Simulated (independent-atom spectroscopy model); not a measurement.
Ion backscattering of CsGa₃

Material: CsGa₃, density 5.268 g/cm³ (from a cell in the Crystallography Open Database). Calculated for a thin film: kinematic factor at the mean atomic weight, Rutherford cross section in the laboratory frame with L'Ecuyer screening, area = atoms × cross section. Energy loss, isotope splitting and nuclear resonances are left out, resolution is ideal, and atoms about as light as the ion give no peak.

Conditions: 1 MeV ⁴He ions, scattering angle 165°.

```
energy (keV)  assignment  relative intensity  kinematic factor  cross section (b/sr)
         798          Ga                95.9            0.7977                  5.07
         888          Cs               100.0            0.8883                  15.9
```

Q: How do the shares of the listed intensity compare with the atomic fractions?

A: Cs: 51.0 % of the intensity, 25.0 % of the atoms; Ga: 49.0 % of the intensity, 75.0 % of the atoms. The Rutherford cross section grows roughly as Z².
